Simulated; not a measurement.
Input file for the unnamed code:

Unnamed-code input:
```yaml
crystal:
  lattice:
    - [2.8612203439, 0.0, 0.0]
    - [-1.4306101719, 2.4778895036, 0.0]
    - [0.0, 0.0, 12.82545]
  atoms:
    - { symbol: Si, position: [0.3333333333, 0.6666666667, 0.75], spin: 0.0 }
    - { symbol: Si, position: [0.6666666667, 0.3333333333, 0.25], spin: 0.0 }
    - { symbol: Mo, position: [0.3333333333, 0.6666666667, 0.086], spin: 2.0 }
    - { symbol: Mo, position: [0.6666666667, 0.3333333333, 0.586], spin: 2.0 }
    - { symbol: Mo, position: [0.6666666667, 0.3333333333, 0.914], spin: 2.0 }
    - { symbol: Mo, position: [0.3333333333, 0.6666666667, 0.414], spin: 2.0 }
    - { symbol: N, position: [0.0, 0.0, 0.0], spin: 0.0 }
    - { symbol: N, position: [0.0, 0.0, 0.5], spin: 0.0 }
kpoints:
  mp_grid: { grid: [10, 10, 2] }
basis: { xc_grid: 2 }
hamiltonian:
  xc: pbe
  pseudopotentials: { paw: { folder: ./paw }, kind: paw }
magnetization: { spin_polarized: true }
scf:
  occupations: { method: gaussian, width: 0.05 }
relax:
  f_tol: 0.02
  max_steps: 150
  cell: {}
output: { eigenvalues: true, populations: true }
```

Output (shortened):

```
Relaxation: its limit of steps is 150 (relax.max_steps)
Pseudopotentials: kind: paw
Pseudopotential: Si, paw, valence charge 4
Pseudopotential: Mo, paw, valence charge 14
Pseudopotential: N, paw, valence charge 5
Functional definition: PBE
Crystal: 8 atoms, lattice volume = 90.930 Å³
Basis set: ecut = 420 eV, 1771 PW (Γ), exchange–correlation on 40×40×180 points (8 copies of the dense FFT grid, shifted against one another)
Bands: 50, of which v1, the nominal top of the filled ones, is band 37 counted from 1 (36 counted from 0)
Symmetry: 24 space group operations
Space group: P63/mmc (ITA 194), of the structure as read, at distance tolerance 4.5e-5 Å
k-points: 28 of 200
Initial density: superposition of atomic densities (chi_scale 0.1, normalization cell, long waves kept (reshape's long-wave potential 0.82 eV rms))
Starting moments: Σ|m| = 8 μB on 4 of 8 sites
Initial wavefunctions: pseudopotential atomic-orbital guess
Eigensolver: davidson
Functional: x = pbe(κ = 0.804, μ = 0.2195149727645171), c = pbe(β = 0.06672455060314922)
Mixer restart at iter 1: flushing history
all-band conjugate gradients solve this SCF's bands
spin=Collinear: Kerker preconditioning applied to the charge; magnetization (m = ρ↑ − ρ↓) channel mixes plain (no charge-response kernel on spin).
WARN: the starting moments were not kept: the SCF closed with an absolute magnetisation of 6.2e-6 μB, where they sum to 8 μB in size (4 sites) …
SCF 1 converged in 12 iterations: F = -21862.335804 eV  dr2 = 5.89e-11
relax step   1: F+E_penalty+E_count = -21862.33580414 eV  Δ(F+E_penalty+E_count) = +0.000e0 eV  max|allowed force component| = 4.602e0 eV/Å  Δτ_max = 0.0000 Å  P = +46.417 GPa  Ω = 90.930 Å³  (12 SCF iters, dr2 threshold 1.00e-7 eV, accepted)
density extrapolation: transplant  |δρ|_rms = 1.076e-1 e/Å³  SAD shift = 9.195e-2 e/Å³
Crystal: 8 atoms, lattice volume = 100.417 Å³
Basis set: ecut = 420 eV, 1891 PW (Γ), exchange–correlation on 40×40×180 points (8 copies of the dense FFT grid, shifted against one another)
Initial density: handed on by an earlier stage of this run
Starting moments: Σ|m| = 8 μB on 4 of 8 sites; this step starts from the density that it was given
Initial wavefunctions: those handed on with the density
spin=Collinear: Kerker preconditioning applied to the charge; magnetization (m = ρ↑ − ρ↓) channel mixes plain (no charge-response kernel on spin).
the starting moments were not kept: the SCF closed with an absolute magnetisation of 7.8e-5 μB, where they sum to 8 μB in size (4 sites) …
SCF 2 converged in 11 iterations: F = -21864.610235 eV  dr2 = 2.73e-10
relax step   2: F+E_penalty+E_count = -21864.61023462 eV  Δ(F+E_penalty+E_count) = -2.274e0 eV  max|allowed force component| = 1.322e0 eV/Å  Δτ_max = 0.0572 Å  P = +5.391 GPa  Ω = 100.417 Å³  energy of the carried Pulay correction = -7.531e-3 eV  (11 SCF …
[...]
SCF 12 converged in 12 iterations: F = -21864.889632 eV  dr2 = 4.74e-12
relax step  12: F+E_penalty+E_count = -21864.88963184 eV  Δ(F+E_penalty+E_count) = +2.008e-4 eV  max|allowed force component| = 2.066e-2 eV/Å  Δτ_max = 0.0011 Å  P = +0.002 GPa  Ω = 99.823 Å³  energy of the carried Pulay correction = -7.081e-3 eV  (12 SCF …
density extrapolation: transplant  |δρ|_rms = 9.816e-2 e/Å³  SAD shift = 1.674e-2 e/Å³
Crystal: 8 atoms, lattice volume = 100.230 Å³
the starting moments were not kept: the SCF closed with an absolute magnetisation of 5.3e-1 μB, where they sum to 8 μB in size (4 sites) …
SCF 13 converged in 14 iterations: F = -21864.885929 eV  dr2 = 1.15e-12
relax step  13: F+E_penalty+E_count = -21864.88592905 eV  Δ(F+E_penalty+E_count) = +3.904e-3 eV  max|allowed force component| = 1.636e-1 eV/Å  Δτ_max = 0.0128 Å  P = -0.424 GPa  Ω = 100.230 Å³  energy of the carried Pulay correction = -7.390e-3 eV  (14 SCF …
density extrapolation: transplant  |δρ|_rms = 9.903e-2 e/Å³  SAD shift = 1.321e-2 e/Å³
Crystal: 8 atoms, lattice volume = 99.903 Å³
the starting moments were not kept: the SCF closed with an absolute magnetisation of 6.4e-1 μB, where they sum to 8 μB in size (4 sites) …
SCF 14 converged in 12 iterations: F = -21864.890323 eV  dr2 = 5.93e-11
relax step  14: F+E_penalty+E_count = -21864.89032277 eV  Δ(F+E_penalty+E_count) = -4.902e-4 eV  max|allowed force component| = 2.564e-3 eV/Å  Δτ_max = 0.0016 Å  P = +0.041 GPa  Ω = 99.903 Å³  energy of the carried Pulay correction = -7.142e-3 eV  (12 SCF iters, accepted)
density extrapolation: transplant  |δρ|_rms = 9.848e-2 e/Å³  SAD shift = 8.032e-4 e/Å³
Crystal: 8 atoms, lattice volume = 99.902 Å³
the starting moments were not kept: the SCF closed with an absolute magnetisation of 6.6e-1 μB, where they sum to 8 μB in size (4 sites) …
SCF 15 converged in 10 iterations: F = -21864.890401 eV  dr2 = 1.60e-11
relax step  15: F+E_penalty+E_count = -21864.89040113 eV  Δ(F+E_penalty+E_count) = -7.836e-5 eV  max|allowed force component| = 1.733e-5 eV/Å  Δτ_max = 0.0001 Å  P = +0.002 GPa  Ω = 99.902 Å³  energy of the carried Pulay correction = -7.141e-3 eV  (10 SCF iters, accepted)
Crystal: 8 atoms, lattice volume = 99.902 Å³
Initial wavefunctions: pseudopotential atomic-orbital guess (no wavefunctions were taken with the density)
the starting moments were not kept: the SCF closed with an absolute magnetisation of 6.6e-1 μB, where they sum to 8 μB in size (4 sites) …
SCF 16 converged in 10 iterations: F = -21864.901917 eV  dr2 = 1.95e-13
relax step  16: F+E_penalty+E_count = -21864.90191692 eV  Δ(F+E_penalty+E_count) = -1.152e-2 eV  max|allowed force component| = 9.145e-5 eV/Å  Δτ_max = 0.0000 Å  P = +0.161 GPa  Ω = 99.902 Å³  stress off target by 1.69e-1 GPa  SCF on the basis re-selected at …
density extrapolation: transplant  |δρ|_rms = 9.837e-2 e/Å³  SAD shift = 5.339e-4 e/Å³
Crystal: 8 atoms, lattice volume = 99.970 Å³
the starting moments were not kept: the SCF closed with an absolute magnetisation of 6.5e-1 μB, where they sum to 8 μB in size (4 sites) …
SCF 17 converged in 10 iterations: F = -21864.901900 eV  dr2 = 3.06e-13
relax step  17: F+E_penalty+E_count = -21864.90190047 eV  Δ(F+E_penalty+E_count) = +1.645e-5 eV  max|allowed force component| = 4.431e-6 eV/Å  Δτ_max = 0.0003 Å  P = +0.002 GPa  Ω = 99.970 Å³  energy of the carried Pulay correction = -5.330e-5 eV  (10 SCF iters, accepted)
Crystal: 8 atoms, lattice volume = 99.970 Å³
the starting moments were not kept: the SCF closed with an absolute magnetisation of 6.5e-1 μB, where they sum to 8 μB in size (4 sites) …
SCF 18 converged in 6 iterations: F = -21864.901958 eV  dr2 = 8.71e-13
relax step  18: F+E_penalty+E_count = -21864.90195827 eV  Δ(F+E_penalty+E_count) = -5.780e-5 eV  max|allowed force component| = 5.317e-6 eV/Å  Δτ_max = 0.0000 Å  P = +0.003 GPa  Ω = 99.970 Å³  stress off target by 2.93e-3 GPa  SCF on the basis re-selected at …
This relaxation may have carried an electronic state that is not the lowest …
the relaxation's final electronic state is not compared with the one that a single-point calculation of its input finds at the relaxed geometry …
SCF converged after 6 iterations
Magnetization: 0.6584 μB (37.3292 up, 36.6708 down)
Absolute magnetization: 0.6594 μB (∫|ρ↑−ρ↓|, with the PAW one-centre terms)
Spin contamination: 0.0024 ħ² per cell (⟨S²⟩ above its minimum at these occupations)
Per-site moments (μB) at R_I (Å): [(0.015120900022797366, 1.0805167563206795), (0.015120900022797465, 1.0805167563206795), (0.08963546257030332, 0.8877477733387816), (0.08963546257030318, 0.8877477733387812), (0.0896354625703033, 0.887747773338782), …
Free energy (F): -21864.901958 eV
Harris-Foulkes:  -21864.901958 eV  (|F-HF|=3.64e-12)
Internal energy: -21864.892390 eV  (E = F + TS)
E sigma→0 (E₀):  -21864.897174 eV
Entropy (-TS):   -0.009568 eV (-1.196 meV/atom)
Fermi energy:    18.209390 eV
--- Per-component energies (eV) ---
  E_band       = -235.222952
  E_kinetic    = 2034.170570
  E_local      = -4917.864324  (includes V_loc(G=0)·N_el)
  E_nonlocal   = 710.926303
  E_hartree    = 1873.775163
  E_xc         = -938.783586
  E_vxc        = -1128.206360  (∫ρ·V_xc dr)
  E_paw        = -14126.418663  (= ΣΔE_a)
  E_vpaw       = -681.801631  (= ΣTr[D̂ρ^β])
  E_aug_tail   = 0.002111  (compensation charges beyond the density's cutoff)
  E_ewald      = -6500.699965
  E_smearing   = -0.009568  (= −TS)
  E_closure    =  0.000000  (closes the sum)
  Σ components = -21864.901958   (vs F -21864.901958, Δ=0.00e0)
--- Forces (eV/Å), atoms counted from 1 ---
  atom   1  Si     0.00000000     0.00000000     0.00000000
  atom   2  Si     0.00000000     0.00000000     0.00000000
  atom   3  Mo     0.00000000     0.00000000    -0.00000532
  atom   4  Mo     0.00000000     0.00000000    -0.00000532
  atom   5  Mo     0.00000000     0.00000000     0.00000532
  atom   6  Mo     0.00000000     0.00000000     0.00000532
  atom   7  N      0.00000000     0.00000000     0.00000000
  atom   8  N      0.00000000     0.00000000     0.00000000
  max |Σ_I F_I| component: 2.31e-17 eV/Å
--- Stress (GPa, compression-positive) ---
        0.002928       0.000000       0.000000
        0.000000       0.002928       0.000000
        0.000000       0.000000       0.002193
  P = ⅓ Tr σ = 0.0027 GPa (0.027 kbar)
  The stress holds the Pulay correction. Without it, at fixed plane waves, as pw.x and ABINIT print it: P = -0.1236 GPa
  The stress includes an estimate of the error left by incomplete SCF convergence (largest component 0.0000 GPa).
--- Band table (eV; the first three rows and the last of 56) ---
  k-point 0 ↑: bands = ["-43.4054", "-43.4049", "-43.3660", "-43.3655", "-17.7988", "-17.7809", "-17.4272", "-17.4079", "-17.1580", "-17.1580", "-17.1573", "-17.1573", "-17.1341", "-17.1341", "-17.1334", "-17.1334", "1.3964", "1.4467", "6.7823", "7.1032", …
  k-point 1 ↑: bands = ["-43.4052", "-43.4052", "-43.3658", "-43.3658", "-17.7900", "-17.7900", "-17.4173", "-17.4173", "-17.1576", "-17.1576", "-17.1576", "-17.1576", "-17.1337", "-17.1337", "-17.1337", "-17.1337", "1.4213", "1.4213", "6.9328", "6.9328", …
  k-point 2 ↑: bands = ["-43.3958", "-43.3953", "-43.3581", "-43.3576", "-17.7798", "-17.7627", "-17.4239", "-17.4052", "-17.2292", "-17.2284", "-17.2019", "-17.2008", "-17.1780", "-17.1773", "-17.1462", "-17.1455", "1.4829", "1.5237", "6.9925", "7.2367", …
  k-point 27 ↓: bands = ["-43.1997", "-43.1997", "-43.1948", "-43.1948", "-17.6875", "-17.6875", "-17.6230", "-17.6230", "-17.5302", "-17.5302", "-17.4769", "-17.4769", "-17.3089", "-17.3089", "-17.2693", "-17.2693", "2.2022", "2.2022", "10.6683", "10.6683", …
  band table: 50 of 50 bands, residual norms ≤ 1.0e-3 eV
--- Relaxed structure (16 steps of the walk, 13 accepted, 2 SCFs on fresh bases) ---
  F+E_penalty+E_count = -21864.90195827 eV   max|allowed force component| = 5.317e-6 eV/Å   (the final SCF, on the basis selected at the relaxed cell)
to start a new deck from the relaxed geometry:
  cell:  # Å, volume = 99.9698 Å³
    - [2.960547750148075, -2.986957661647061e-11, 0.0]
    - [-1.4802738750481692, 2.5639095607600324, 0.0]
    - [0.0, 0.0, 13.170255653044663]
  atoms:
    - { symbol: Si, position: [0.3333333333333333, 0.6666666666666666, 0.7499999999999998] }
    - { symbol: Si, position: [0.6666666666666665, 0.33333333333333337, 0.24999999999999997] }
    - { symbol: Mo, position: [0.3333333333333333, 0.6666666666666666, 0.09928927628732251] }
    - { symbol: Mo, position: [0.6666666666666665, 0.33333333333333337, 0.5992892762873223] }
    - { symbol: Mo, position: [0.6666666666666665, 0.33333333333333337, 0.9007107237126775] }
    - { symbol: Mo, position: [0.3333333333333333, 0.6666666666666666, 0.40071072371267746] }
    - { symbol: N, position: [0.0, 0.0, 1.9390264927457755e-19] }
    - { symbol: N, position: [0.0, 0.0, 0.49999999999999994] }
--- Löwdin populations: 8 sites ---
  site symbol       q [e]    m [muB]
     0     Si      4.0099     0.0141
     1     Si      4.0099     0.0141
     2     Mo     13.6162     0.1476
     3     Mo     13.6162     0.1476
     4     Mo     13.6162     0.1476
     5     Mo     13.6162     0.1476
     6      N      5.5613     0.0142
     7      N      5.5613     0.0142
  spilling = 0.005311 (of n_electrons = 74.000000)
```

Cost: very roughly 10 core-minutes on shared cores.

Space group P6_3/mmc. The start of the workflow was typed in or built on a structure type; neither database checked (COD, Materials Project) lists it. Its standing as an ambient phase is unchecked. Symmetry was held in the PBE relaxation; its stability against distortions is not shown here. The run began with parallel moments of 2 μB on each Mo and ended weakly ferromagnetic, at 0.66 μB per cell; this state is not shown to be the lowest. Scalar-relativistic: spin–orbit coupling is off unless named, which matters more the heavier the elements.

Potentials: the earlier of the program's two PAW sets.

The unnamed code is a plane-wave DFT program.
